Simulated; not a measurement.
Consider the following.

ScNiN2:
```cif
data_N2NiSc
_chemical_formula_sum 'Sc1 Ni1 N2'
_space_group_name_H-M_alt 'P 1'
_space_group_IT_number 1
_cell_length_a 5.94771
_cell_length_b 5.94771
_cell_length_c 5.94771
_cell_angle_alpha 32.158
_cell_angle_beta 32.158
_cell_angle_gamma 32.158
loop_
_space_group_symop_operation_xyz
  'x, y, z'
loop_
_atom_site_label
_atom_site_type_symbol
_atom_site_fract_x
_atom_site_fract_y
_atom_site_fract_z
_atom_site_occupancy
Sc1 Sc 0.50000 0.50000 0.50000 1
Ni1 Ni 0.00000 0.00000 0.00000 1
N1 N 0.89802 0.89802 0.89802 1
N2 N 0.10198 0.10198 0.10198 1
```
The run is spin-polarised; directions of the spins, atom by atom: 0 ↑ ↑ ↑.

This is the r²SCAN-relaxed structure.

### Question
All from plane-wave PAW r²SCAN, unless another level is named. Estimate the electronic character.

### Answer
metallic (no gap).

### Question
Give the formation energy from the elements (no fitted shifts).

### Answer
-387 meV/atom.

### Question
Predict the density of states at the Fermi level.

### Answer
0.30 states/eV per atom (mean over ±0.08 eV).

Space group R-3m. The start of the workflow was typed in or built on a structure type; neither database checked (COD, Materials Project) lists it. Whether it is the stable phase at ambient conditions was not checked. The cell was relaxed with r²SCAN under the symmetry of its start; its stability against distortions is not shown here. Magnetic state: ferromagnetic, the only order run, not a proven ground state. Other orbital occupations within this spin state were not tried. No Hubbard U is applied. The references are the lowest solids computed at this level, not always the standard phases (solids in place of the gases).

Potentials: the earlier of the program's two PAW sets. The files were generated under PBE; for other functionals the program regenerates the frozen cores, and for LDA and PBEsol the local potential too.
